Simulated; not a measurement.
**Computed frozen-phonon scan: TaC (rock salt)**

TaC (rock salt)

```yaml
crystal:
  lattice:
    - [0.00000, 4.46231, 4.46231]
    - [2.23115, 2.23115, 4.46231]
    - [2.23115, 2.23115, 0.00000]
  atoms:
    - { symbol: C, position: [0.00000, 0.00000, 0.00000] }
    - { symbol: C, position: [0.50000, 0.00000, 0.00000] }
    - { symbol: Ta, position: [0.00000, 0.50000, 0.50000] }
    - { symbol: Ta, position: [0.50000, 0.50000, 0.50000] }
```

The atoms are displaced by Q × the pattern below (from a DFPT mode at X = (0.5, 0.5, 0.0), largest move 1; Q in Å), at fixed cell. (q is in reciprocal vectors of the primitive cell; the cell shown is doubled to hold the pattern.)

| atom | x | y | z |
|---|---|---|---|
| C1 | 0.000 | 0.000 | -1.000 |
| C2 | 0.000 | 0.000 | 1.000 |
| Ta3 | 0.000 | 0.000 | 0.016 |
| Ta4 | 0.000 | 0.000 | -0.016 |

Computed with r2SCAN (plane waves to 500 eV, PAW, scalar-relativistic). k mesh 18×18×18 (Γ-centred), Fermi-Dirac smearing 0.05 eV. The energy includes the smearing's −TS. Compression counts positive. With partly filled bands, energies and forces of such displacements shift with the k mesh and the smearing. Spin-orbit coupling is left out, though Ta is heavy. TaC is run without spin polarisation. TaC was relaxed with its symmetry unable to fall. The zero of ΔE is the undisplaced structure.

```csv
Q (Å),ΔE (meV/cell),P (GPa),−dE/dQ from forces (eV/Å)
-0.100,168,1.5,3.394
-0.083,116,1.0,2.810
-0.067,74,0.6,2.238
-0.050,42,0.4,1.675
-0.033,19,0.1,1.116
-0.017,5,0.0,0.558
0.000,0,0.0,0.000
0.017,5,0.0,-0.558
0.033,19,0.1,-1.116
0.050,42,0.4,-1.675
0.067,74,0.6,-2.238
0.083,116,1.0,-2.810
0.100,168,1.5,-3.394
```

Summary:

| Item | Result |
|---|---|
| Energy at Q = 0.100 Å | 168 meV/cell |
| Space group of the distorted cell | P4/nmm (No. 129), lowered from Fm-3m |
| Symmetry of the curve | even: the same for both signs |
| Shape of the curve | a single well with its minimum at or next to zero displacement |
| Harmonic wavenumber from the curvature (finite differences) | 614 cm⁻¹ |
| Wavenumber by perturbation theory (DFPT, on another k mesh) | 612 cm⁻¹ |

(For displaced atoms, the force is minus the slope of the energy, and its curvature is a force constant, which sets phonon frequencies.)
